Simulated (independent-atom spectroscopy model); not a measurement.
## Photoelectron survey of La₂C₃

Material: La₂C₃, density 6.064 g/cm³ (from a DFT-relaxed cell). Simulated survey. Each area is atoms × Dirac-Hartree-Slater cross section × dipole angular factor (unpolarised light) × TPP-2M mean free path, with flat transmission and tabulated elemental binding energies, so there are no chemical shifts. The TPP-2M gap parameter is set to 0, which shortens the paths if the solid is an insulator. At this photon energy non-dipole terms are ignored and TPP-2M is extrapolated. Listed are full shells bound by more than 14 eV, with kinetic energy above 150 eV and area above 1 % of the strongest (a doublet is listed only if both partners pass the cuts on binding and kinetic energy, and then whole if its stronger partner passes 1 %); Auger lines and the 2s levels of N, O and F are left out, and shallow levels are bands in real solids.

Conditions: photon energy 9251.7 eV, 54.7° between source and analyser.

Peaks as binding energy (eV) (assignment, relative intensity): 16.8 (La 5p3/2, 1.1), 19.3 (La 5p1/2, 0.65), 102.5 (La 4d5/2, 2.0), 105.3 (La 4d3/2, 1.5), 196.0 (La 4p3/2, 6.9), 205.8 (La 4p1/2, 4.1), 274.7 (La 4s, 5.2), 836.0 (La 3d5/2, 9.9), 853.0 (La 3d3/2, 7.3), 1128.0 (La 3p3/2, 30.1), 1209.0 (La 3p1/2, 17.5), 1362.0 (La 3s, 20.0), 5483.0 (La 2p3/2, 100.0), 5891.0 (La 2p1/2, 54.2), 6266.0 (La 2s, 40.5).

No peak is listed for C: its lines are not excited, lie outside the range or fall under the cut.
